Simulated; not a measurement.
ZrSe$_{2}$ (CdI2 type)

```
CELL_PARAMETERS angstrom
      3.78848     0.00000     0.00000
     -1.89424     3.28092     0.00000
      0.00000     0.00000     6.18158
ATOMIC_POSITIONS crystal
  Zr 0.00000 0.00000 0.00000
  Se 0.33333 0.66667 0.25374
  Se 0.66667 0.33333 0.74626
```

E(V) scan at fixed shape, V₀ the volume above. The atoms relax within the cell's symmetry.

All values below come from r2SCAN+rVV10 (plane waves to 500 eV, PAW, scalar-relativistic). k mesh 11×11×6 (Γ-centred), Fermi-Dirac smearing 0.05 eV. Stress and pressure are positive under compression. ZrSe2 is run without spin polarisation. ZrSe2 was relaxed with its symmetry unable to fall.

```csv
V (Å³/atom),P (GPa)
23.051,?
23.563,4.03
24.075,?
24.587,?
25.100,0.82
25.612,0.00
26.124,-0.77
26.636,?
27.148,-2.06
27.661,-2.57
28.173,-3.07
```

Task: Some entries are withheld; supply them.

Result: 
- 23.051, P (GPa): 5.36
- 24.075, P (GPa): 2.83
- 24.587, P (GPa): 1.76
- 26.636, P (GPa): -1.45

(Under strain, the slope of the energy per volume gives the stress and its curvature an elastic modulus.)
